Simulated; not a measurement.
OsSi (space group P2_13)

```
OsSi
1.0
    9.44122     0.00000     0.00000
    4.72061     4.72061     0.00000
    0.00000     0.00000     4.72061
Si Os
8 8
Cartesian
 10.21392   1.58761   3.13300
  5.49331   1.58761   3.13300
 11.02883   3.13300   0.77270
  6.30822   3.13300   0.77270
  3.13300   0.77270   1.58761
  7.85361   0.77270   1.58761
 13.38914   3.94791   3.94791
  8.66853   3.94791   3.94791
  4.12932   2.95160   1.76901
  8.84993   2.95160   1.76901
  2.95160   1.76901   4.12932
  7.67221   1.76901   4.12932
 11.21024   4.12932   2.95160
  6.48962   4.12932   2.95160
 10.03251   0.59129   0.59129
  5.31190   0.59129   0.59129
```

The atoms are displaced by Q × the pattern below (from a DFPT mode at M = (0.5, 0.5, 0.0), largest move 1; Q in Å), at fixed cell. It is one choice among 2 degenerate patterns. (q is in reciprocal vectors of the primitive cell; the cell shown is doubled to hold the pattern.)

```csv
atom,x,y,z
Si1,-0.084,0.165,0.010
Si2,0.084,-0.165,-0.010
Si3,0.084,-0.165,0.010
Si4,-0.084,0.165,-0.010
Si5,0.407,0.372,0.834
Si6,-0.407,-0.372,-0.834
Si7,0.407,0.372,-0.834
Si8,-0.407,-0.372,0.834
Os9,-0.056,-0.040,0.093
Os10,0.056,0.040,-0.093
Os11,-0.056,-0.040,-0.093
Os12,0.056,0.040,0.093
Os13,-0.014,0.002,0.018
Os14,0.014,-0.002,-0.018
Os15,0.014,-0.002,0.018
Os16,-0.014,0.002,-0.018
```

Computed with LDA (plane waves to 420 eV, PAW, scalar-relativistic). k mesh 7×7×7 (Γ-centred), Fermi-Dirac smearing 0.05 eV. E stands for the smeared free energy. OsSi is run without spin polarisation. OsSi was relaxed with its symmetry unable to fall. Spin-orbit coupling is left out, though Os is heavy. The zero of ΔE is the undisplaced structure.

```csv
Q (Å),ΔE (meV/cell)
-0.180,withheld
-0.150,466
-0.120,298
-0.090,168
-0.060,75
-0.030,19
0.000,0
0.030,19
0.060,75
0.090,168
0.120,298
0.150,466
0.180,withheld
```

Fit an even polynomial form (powers 2, 4) to the given rows and predict ΔE at Q = 0.180.

Least squares on the 11 given rows: ΔE = (20740)·Q² + (-1635)·Q⁴, in meV/cell with Q in Å; root-mean-square residual 0.3 meV/cell. At 0.180 the fit gives 670 meV/cell; the calculation gives 672 meV/cell, so the extrapolation is off by -2 (-0.3 %). The quadratic term alone would give 672 meV/cell.

(For displaced atoms, the force is minus the slope of the energy, and its curvature is a force constant, which sets phonon frequencies.)
